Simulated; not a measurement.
# HfSi₂O₆ and its competing phases

The calculation used DFT PBE, scalar-relativistic, plane waves, PAW. Settings: cutoff 420 eV, Γ-centred meshes spaced at most about 0.3 Å⁻¹ (2π included), Gaussian smearing. No spin polarisation.

The zero of energy is the elements' standard structures at the same level (O₂ as a molecule); no fitted shifts are applied.

These are static total energies at zero pressure. These runs have no spin–orbit coupling, which can matter for Hf.

The competitors are the elements and 10 reference phases of this chemical system (from databases or known types, among them Hf2Si, Hf3Si2, Hf5Si3, HfO2, HfSi, HfSi2, HfSiO4, Si3O), relaxed at the same level; some compounds that the Crystallography Open Database lists (SiO3) aren't among them, so the margin is a lower bound.

The candidate was reached from: Hf/Si ordered on a cell of SiO2.

```cif
data_structure
_symmetry_space_group_name_H-M 'C222'
_symmetry_Int_Tables_number 21
_cell_length_a 5.2157
_cell_length_b 9.8960
_cell_length_c 6.0196
_cell_angle_alpha 90.000
_cell_angle_beta 90.000
_cell_angle_gamma 90.000
_cell_volume 310.70
loop_
_atom_site_label
_atom_site_type_symbol
_atom_site_symmetry_multiplicity
_atom_site_Wyckoff_symbol
_atom_site_fract_x
_atom_site_fract_y
_atom_site_fract_z
_atom_site_occupancy
Hf1 Hf 2 b 0.50000 0.00000 0.00000 1
Si1 Si 4 k 0.75000 0.25000 0.34434 1
O1 O 8 l 0.20614 0.38283 0.81125 1
O2 O 4 h 0.50000 0.27659 0.50000 1
```

Q: Where does it stand against these competitors?

A: Not stable. Its formation energy is -2.929 eV/atom. The lowest competing mixture at this composition is this:

| phase | space group | source | share of atoms | ΔE_f (eV/atom) |
| --- | --- | --- | --- | --- |
| SiO2 | I-42d (No. 122) | COD | 0.3333 | -2.786 |
| HfSiO4 | I4_1/amd (No. 141) | COD | 0.6667 | -3.138 |

The mixture lies at -3.021 eV/atom, and the candidate lies at least 92 meV/atom above it. The candidate matches no cell in the subsets of the Crystallography Open Database and the Materials Project at hand. Shaken at random and relaxed again it fell by 7 meV/atom, so it probably isn't a firm minimum.
